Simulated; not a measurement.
TaNO:
```xyz
12
Lattice="4.9531 0.0000 0.0000 0.0000 5.0231 0.0000 -0.8836 0.0000 5.0964" Properties=species:S:1:pos:R:3 pbc="T T T"
Ta     0.8247     2.2792     3.6467
Ta     3.2448     2.7439     1.4497
Ta     2.8030     4.7908     3.9979
Ta     1.2665     0.2324     1.0985
N      1.3194     3.7373     4.9969
N      2.7501     1.2858     0.0994
N      2.3083     1.2257     2.6476
N      1.7612     3.7974     2.4488
O      0.0039     1.6412     1.7652
O      4.0656     3.3819     3.3312
O      4.5074     4.1527     0.7830
O     -0.4379     0.8704     4.3134
```

Relaxed with PBEsol. Special points in fractions of this cell's reciprocal vectors: Γ (0.000, 0.000, 0.000); Z (0.000, 0.500, 0.000); D (0.000, 0.500, 0.500); B (0.000, 0.000, 0.500); A (-0.500, 0.000, 0.500); E (-0.500, 0.500, 0.500); C2 (-0.500, 0.500, 0.000); Y2 (-0.500, 0.000, 0.000).

List the band energies nearest the valence-band maximum at these points for plane-wave PAW PBEsol.

In eV from the valence-band maximum; about four levels below and three above (degenerate sets whole), none deeper than 8.9 eV; points with the same levels are listed once.

| k | below | above |
|---|---|---|
| Γ | -0.78 -0.72 -0.34 -0.01 | 2.11 2.79 3.04 |
| Z | -0.76 -0.76 -0.05 -0.05 | 2.65 2.65 3.57 3.57 |
| D | -1.32 -1.32 -0.60 -0.60 | 2.79 2.79 3.16 3.16 |
| B | -0.98 -0.98 -0.12 -0.12 | 2.79 2.79 3.33 3.33 |
| A | -1.15 -1.15 -0.42 -0.42 | 2.47 2.47 3.81 3.81 |
| E | -1.57 -1.57 -0.96 -0.96 | 2.53 2.53 2.90 2.90 |
| C2 | -1.43 -1.43 -0.18 -0.18 | 2.74 2.74 3.12 3.12 |
| Y2 | -1.09 -0.68 -0.53 -0.25 | 1.87 2.63 2.98 |

Space group P2_1/c. The first step of the workflow began from a Materials Project structure, measured or hypothetical; the Crystallography Open Database files this formula in space group No. 14, but the cells were not matched. Whether it is the stable phase at ambient conditions was not checked. The cell was relaxed with PBEsol under the symmetry of its start; whether a distortion lowers the energy is not shown. No spin polarisation was allowed. Spin–orbit coupling is left out wherever it is not named.

Potentials: the later of the program's two PAW sets.
